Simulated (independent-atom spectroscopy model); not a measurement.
## Ion backscattering of EuNbO₄

Material: EuNbO₄, density 6.605 g/cm³ (from a DFT-relaxed cell). Simulated ion backscattering from a thin film (Rutherford cross sections with L'Ecuyer screening, mean atomic weights, no energy loss or resonances); ideal resolution, and atoms about as light as the ion give no peak.

Input settings:

```yaml
task: "rbs"
elements: ["Eu", "Nb", "O"]
counts: [1, 1, 4]
density: 6.605   # g/cm^3
ion: "He"
ion_energy: 1.0   # MeV
scattering_angle: 170   # deg
```

Conditions: 1 MeV ⁴He ions, scattering angle 170°.

```
energy (keV)  assignment  relative intensity  kinematic factor  cross section (b/sr)
         362           O                 5.8            0.3625                 0.296
         843          Nb                42.7            0.8427                  8.69
         901          Eu               100.0            0.9007                  20.3
```
